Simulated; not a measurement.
A run. Input:

Input:
```yaml
crystal:
  lattice:
    - [2.6841344264, 0.0, 0.0]
    - [0.0, 2.6841344264, 0.0]
    - [0.0, 0.0, 3.8868521892]
  atoms:
    - { symbol: V, position: [0.5, 0.5, 0.5] }
    - { symbol: Pt, position: [0.0, 0.0, 0.0] }
kpoints:
  mp_grid: { grid: [15, 15, 11] }
  band_path:
    path:
      - [[0.0, 0.0, 0.0], [0.0, 0.5, 0.0], [0.5, 0.5, 0.0], [0.0, 0.0, 0.0], [0.0, 0.0, 0.5], [0.0, 0.5, 0.5], [0.5, 0.5, 0.5], [0.0, 0.0, 0.5]]  # Γ-X-M-Γ-Z-R-A-Z
      - [[0.0, 0.5, 0.0], [0.0, 0.5, 0.5]]  # X-R
      - [[0.5, 0.5, 0.0], [0.5, 0.5, 0.5]]  # M-A
    npoints: 12
hamiltonian:
  xc: r2scan
  pseudopotentials: { kind: paw }
scf:
  n_extra_bands: 8
  convergence: { dr2_threshold: 0.0000000001 }
  occupations: { method: gaussian, width: 0.1 }
checkpoint: { write: metal.run }
output:
  forces: true
  stress: true
  eigenvalues: true
  cutoff_correction: 700 eV
  dos:
    e_range: [-15.0, 12.0]
    de: 0.05
    nscf_kmesh: { grid: [23, 23, 16] }
    projected: { site_lists: { cell: [Pt, V] } }
```

Output (shortened):

```
Pseudopotential: V, paw, valence charge 13
Pseudopotential: Pt, paw, valence charge 18
Functional definition: r2SCAN
Crystal: 2 atoms, lattice volume = 28.003 Å³
Basis set: ecut = 500 eV, 683 PW (Γ), exchange–correlation on 80×80×120 points (64 copies of the dense FFT grid, shifted against one another)
Bands: 24, of which v1, the nominal top of the filled ones, is band 16 counted from 1 (15 counted from 0)
Symmetry: 16 space group operations
Space group: P4/mmm (ITA 123), of the structure as read, at distance tolerance 3.0e-5 Å
k-points: 216 of 2475
SCF iter   1: F=—  HF=-15455.108598 eV  |F-HF|=—  |Δ(HF+E_count)|=         —  Δρ=3.78e-2  dr2=6.17e-1  dr2_τ=6.22e-2  ethr=1.77e-3  ⟨swp⟩=5.1  Hψ=21449  notcnv=0  defer=88
preconditioner: auto → none
SCF iter   2: F=—  HF=-15455.087569 eV  |F-HF|=—  |Δ(HF+E_count)|=   2.10e-2  Δρ=1.84e-2  dr2=9.74e-2  dr2_τ=3.38e-2  ethr=1.77e-3  ⟨swp⟩=2.0  Hψ=8034  notcnv=0  defer=667
SCF iter   3: F=—  HF=-15455.082744 eV  |F-HF|=—  |Δ(HF+E_count)|=   4.82e-3  Δρ=5.51e-3  dr2=5.24e-3  dr2_τ=7.75e-4  ethr=3.14e-4  ⟨swp⟩=2.0  Hψ=5895  notcnv=0  defer=667
SCF iter   4: F=—  HF=-15455.084431 eV  |F-HF|=—  |Δ(HF+E_count)|=   1.69e-3  Δρ=1.40e-3  dr2=3.99e-4  dr2_τ=9.51e-5  ethr=1.69e-5  ⟨swp⟩=2.5  Hψ=7612  notcnv=0  defer=667
SCF iter   5: F=—  HF=-15455.084376 eV  |F-HF|=—  |Δ(HF+E_count)|=   5.49e-5  Δρ=4.38e-4  dr2=4.07e-5  dr2_τ=4.88e-6  ethr=1.29e-6  ⟨swp⟩=2.6  Hψ=7138  notcnv=0  defer=667
SCF iter   6: F=—  HF=-15455.084379 eV  |F-HF|=—  |Δ(HF+E_count)|=   2.45e-6  Δρ=2.09e-4  dr2=1.39e-5  dr2_τ=1.31e-6  ethr=1.31e-7  ⟨swp⟩=2.2  Hψ=5789  notcnv=0  defer=667
SCF iter   7: F=—  HF=-15455.084385 eV  |F-HF|=—  |Δ(HF+E_count)|=   6.66e-6  Δρ=8.53e-5  dr2=2.25e-6  dr2_τ=5.74e-8  ethr=4.48e-8  ⟨swp⟩=1.0  Hψ=4522  notcnv=0  defer=667
SCF iter   8: F=—  HF=-15455.084392 eV  |F-HF|=—  |Δ(HF+E_count)|=   6.96e-6  Δρ=1.99e-5  dr2=1.84e-7  dr2_τ=3.64e-9  ethr=7.26e-9  ⟨swp⟩=1.4  Hψ=4615  notcnv=0  defer=667
SCF iter  11: F=-15455.084392 eV  HF=-15455.084392 eV  |F-HF|=0.00e0  |Δ(HF+E_count)|=  2.36e-11  Δρ=1.55e-7  dr2=1.01e-11  dr2_τ=3.11e-13  ethr=1.00e-12  ⟨swp⟩=8.1  Hψ=19918  notcnv=0
SCF 1 converged in 11 iterations: F = -15455.084392 eV  dr2 = 1.01e-11
NSCF: frozen V_eff on 111 k-points
NSCF: frozen V_eff on 702 k-points
SCF converged after 11 iterations
Free energy (F): -15455.084392 eV
Harris-Foulkes:  -15455.084392 eV  (|F-HF|=0.00e0)
Internal energy: -15455.075138 eV  (E = F + TS)
E sigma→0 (E₀):  -15455.079765 eV
Entropy (-TS):   -0.009254 eV (-4.627 meV/atom)
Estimated correction to a cutoff of 700 eV: -0.004009 eV
Fermi energy:    21.089912 eV
--- Per-component energies (eV) ---
  E_band       = -310.668409
  E_kinetic    = 974.426320
  E_local      = -2365.171757  (includes V_loc(G=0)·N_el)
  E_nonlocal   = 152.904868
  E_hartree    = 959.329701
  E_xc         = -378.543352
  E_vxc        = -524.791385  (∫ρ·V_xc dr)
  E_paw        = -10599.933577  (= ΣΔE_a)
  E_vpaw       = -500.942845  (= ΣTr[D̂ρ^β])
  E_aug_tail   = 0.000358  (compensation charges beyond the density's cutoff)
  E_vtau       = 34.246630  (kinetic-family band-sum trace: ∫τ·v_τ [+ j·A + Jᵃ·Aᵃ] dr)
  E_ewald      = -4197.590424
  E_core_change = -0.497275  (= ΣΔE_core)
  E_smearing   = -0.009254  (= −TS)
  E_closure    =  0.000000  (closes the sum)
  Σ components = -15455.084392   (vs F -15455.084392, Δ=0.00e0)
  [band-id]    e_kinetic+e_local+e_nonlocal+2·e_hartree+e_vxc+e_vpaw+e_augmentation_tail+e_vtau = -310.668409   (vs E_band -310.668409, Δ=2.14e-7)
--- Forces (eV/Å), atoms counted from 1 ---
  atom   1  V      0.00000000     0.00000000     0.00000000
  atom   2  Pt     0.00000000     0.00000000     0.00000000
  max |Σ_I F_I| component: 0.0 eV/Å
--- Stress (GPa, compression-positive) ---
        0.000299       0.000000       0.000000
        0.000000       0.000299       0.000000
        0.000000       0.000000       0.000341
  P = ⅓ Tr σ = 0.0003 GPa (0.003 kbar)
--- Band table (eV; the first three rows and the last of 216) ---
  k-point 0: bands = ["-80.3009", "-46.0520", "-33.8704", "-33.7182", "-33.7182", "-18.8980", "-18.3980", "-18.3980", "11.0675", "14.1562", "14.2608", "17.9355", "17.9355", "19.6662", "19.7097", "21.2193", "23.0013", "23.3497", "23.3497", "23.6280", …
  k-point 1: bands = ["-80.3009", "-46.0521", "-33.8701", "-33.7182", "-33.7182", "-18.9003", "-18.3982", "-18.3982", "11.1608", "14.1764", "14.3193", "17.9683", "17.9683", "19.6609", "19.6735", "21.0820", "22.6422", "23.2443", "23.2443", "23.6157", …
  k-point 2: bands = ["-80.3009", "-46.0524", "-33.8693", "-33.7181", "-33.7181", "-18.9065", "-18.3987", "-18.3987", "11.4259", "14.2319", "14.4930", "18.0605", "18.0605", "19.5297", "19.6931", "20.5612", "21.9367", "22.9666", "22.9666", "23.5825", …
  k-point 215: bands = ["-80.2608", "-45.9355", "-34.0574", "-34.0571", "-33.7948", "-18.8153", "-18.8119", "-18.8117", "14.1699", "15.6536", "15.6827", "17.8487", "18.7934", "19.2555", "19.3528", "21.4602", "22.1451", "24.0390", "28.2145", "29.2195", …
```

Cost: roughly 50 core-seconds on shared cores.

The first step of the workflow began from a Materials Project structure, measured or hypothetical; the Crystallography Open Database files this formula in space group No. 123, but the cells were not matched. Its standing as an ambient phase is unchecked. The cell was relaxed with r²SCAN under the symmetry of its start; whether a distortion lowers the energy is not shown. The run is not spin-polarised. Spin–orbit coupling is left out wherever it is not named.

Potentials: the later of the program's two PAW sets.

The program is a plane-wave DFT code.
